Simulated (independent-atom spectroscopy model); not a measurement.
**X-ray fluorescence of TbCu₄Ag**

Material: TbCu₄Ag, density 9.744 g/cm³ (from a DFT-relaxed cell). Calculated with the Sherman equation for a thick sample under monochromatic light: primary fluorescence only, ideal detector. Only a fixed set of main lines is modelled (Kα, Kβ; from Sc Lℓ, Lη, Lα, Lβ1-4,6,15, Lγ1-3; from Gd Mα and Mβ, which are rough), and Siegbahn partners within 80 eV are merged at their weighted mean. Lines under 1 keV or 0.3 % are left out.

Conditions: 8.048 keV photons, incidence 45°, take-off 45° from the surface.

| energy (keV) | assignment | relative intensity | depth (μm) |
| --- | --- | --- | --- |
| 1.239 | Tb Mα1,2 | 0.32 | 0.15 |
| 2.984 | Ag Lα1,2 | 4.7 | 0.68 |
| 3.151 | Ag Lβ1 | 2.2 | 0.77 |
| 3.223 | Ag Lβ3,4 | 0.70 | 0.81 |
| 3.348 | Ag Lβ2,15 | 0.54 | 0.87 |
| 5.546 | Tb Lℓ | 3.5 | 1.6 |
| 6.269 | Tb Lα1,2 | 100.0 | 2.0 |
| 7.116 | Tb Lβ6 | 1.2 | 2.4 |
| 7.367 | Tb Lβ2,15 | 20.8 | 2.5 |

The depth is the 1/e sampling depth of each line in this geometry.

No peak is listed for Cu: its lines are not excited, lie outside the range or fall under the cut.
